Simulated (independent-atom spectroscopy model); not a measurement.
Peak areas are calculated for a homogeneous solid (computed cross sections, dipole angular factors, TPP-2M paths, tabulated binding energies of the elements, no chemical shifts). The TPP-2M gap parameter is set to 0, which shortens the paths if the solid is an insulator. At this photon energy non-dipole terms are ignored and TPP-2M is extrapolated. Listed are full shells bound by more than 14 eV, with kinetic energy above 150 eV and area above 1 % of the strongest (a doublet is listed only if both partners pass the cuts on binding and kinetic energy, and then whole if its stronger partner passes 1 %); Auger lines and the 2s levels of N, O and F are left out, and shallow levels are bands in real solids. Conditions: photon energy 2984.3 eV, 54.7° between source and analyser; density 5.313 g/cm³.

**Question.** Which composition gives this spectrum?

| binding energy (eV) | relative intensity |
| --- | --- |
| 14.8 | 3.8 |
| 17.0 | 2.1 |
| 30.3 | 2.3 |
| 58.9 | 2.4 |
| 59.9 | 1.3 |
| 89.9 | 19.6 |
| 92.6 | 13.9 |
| 101.0 | 2.5 |
| 178.6 | 25.5 |
| 192.0 | 13.4 |
| 253.5 | 11.9 |
| 401.6 | 8.2 |
| 778.1 | 16.7 |
| 780.5 | 100.0 |
| 793.2 | 8.8 |
| 795.7 | 70.3 |
| 925.1 | 12.7 |
| 1063.0 | 91.6 |
| 1137.0 | 45.9 |
| 1293.0 | 32.8 |

In this model the signal per atom, relative to the largest, is 1.00 for the peak at 780.5, 0.502 for the peak at 778.1, 0.0817 for the peak at 401.6.

A. BaCo₂N₂
B. Ba₂CoN₂
C. Ba₂Co₃N
D. Ba₃CoN₃

**Answer.** D. Assignments: 14.8 Ba 5p3/2, 17.0 Ba 5p1/2, 30.3 Ba 5s, 58.9 Co 3p3/2, 59.9 Co 3p1/2, 89.9 Ba 4d5/2, 92.6 Ba 4d3/2, 101.0 Co 3s, 178.6 Ba 4p3/2, 192.0 Ba 4p1/2, 253.5 Ba 4s, 401.6 N 1s, 778.1 Co 2p3/2, 780.5 Ba 3d5/2, 793.2 Co 2p1/2, 795.7 Ba 3d3/2, 925.1 Co 2s, 1063.0 Ba 3p3/2, 1137.0 Ba 3p1/2, 1293.0 Ba 3s. Intensity over signal per atom gives Ba 100.0/1.00 ≈ 100, Co 16.7/0.502 ≈ 33, N 8.2/0.0817 ≈ 100, in the ratio 3 : 1 : 3.
